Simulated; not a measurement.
# ThTl3: frozen-core PAW against all-electron methods

```
Th Tl
1.0
     4.74800    0.00000    0.00000
     0.00000    4.74800    0.00000
     0.00000    0.00000    4.74800
Th Tl
1 3
Direct
  0.00000 0.00000 0.00000
  0.00000 0.50000 0.50000
  0.50000 0.00000 0.50000
  0.50000 0.50000 0.00000
```

Atom numbers follow the list: Th1, Tl2, Tl3, Tl4.

The cell is COD entry 1540061, as deposited and not checked against the literature; nothing was relaxed.

Spin–orbit coupling is left out, though it moves levels of the heavy atoms by tenths of an eV or more.

Levels of theory: DFT, LDA, PAW with the program's default frozen-core files, scalar-relativistic; DFT, LDA, all-electron LAPW, scalar-relativistic.

For PAW: a Γ-centred 7×7×7 k mesh, Fermi–Dirac smearing of 0.03 eV, cutoff 420 eV, no spin polarisation; the PAW files were made with PBE, and the program remakes their frozen cores for this functional. LAPW targets a basis error of 1 meV/atom. The runs share mesh, smearing and spin set-up. Plane-wave (PAW) pressures include the program's estimate of the Pulay term.

Stress and pressure are positive in compression.

Levels count from the Fermi level.

```
                      quantity     PAW    LAPW
                pressure (GPa)   -2.23   -2.19
highest filled level at Γ (eV)  -1.205  -1.207
  lowest empty level at Γ (eV)   0.807   0.813
highest filled level at M (eV)  -0.690  -0.693
  lowest empty level at M (eV)   0.958   0.964
highest filled level at X (eV)  -1.294  -1.296
  lowest empty level at X (eV)   0.752   0.756
```

PAW's pressure differs from the LAPW value by -0.03 GPa.

Of two timed runs behind this (inputs of 4 atoms), the shorter needed 9.6 s of wall time and the longer 60 s, on one thread of Arm Neoverse V1. Launch command: `dft run input.yaml --threads 1 --pin off --max-ram 4096MiB --backend cpu --events-out ev --progress --plain --runs-dir out`. The hosts were shared, so the times are rough. The program was a development build.
